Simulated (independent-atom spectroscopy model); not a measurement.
Simulated microprobe data: single-scattering Monte Carlo (8000 tracks, Dirac elastic cross sections, Joy-Luo stopping), k-ratios against notional pure-element standards, absorption on the way out, no fluorescence or Coster-Kronig feeding. H to Be give no line.

Problem. At 20 keV and take-off angle 52.5° a compound of density 15.785 g/cm³ gives the k-ratios Al Kα 0.0524, Pt Mα 0.885. It holds only these elements. What is its simplest formula?

Solution. The composition follows by iterating the matrix correction: AlPt₂, with mass fractions Al 6.5 %, Pt 93.5 %. The matrix corrections, mass fraction over k-ratio, are Al 1.23, Pt 1.06; the escaping fractions of the generated X-rays are Al 0.54, Pt 0.69.

Run: 0.69 s of CPU time on 1 thread of Intel(R) Xeon(R) Processor @ 2.60GHz (shared host), peak memory 0.87 GiB. The time includes the standards where they had not yet been cached.
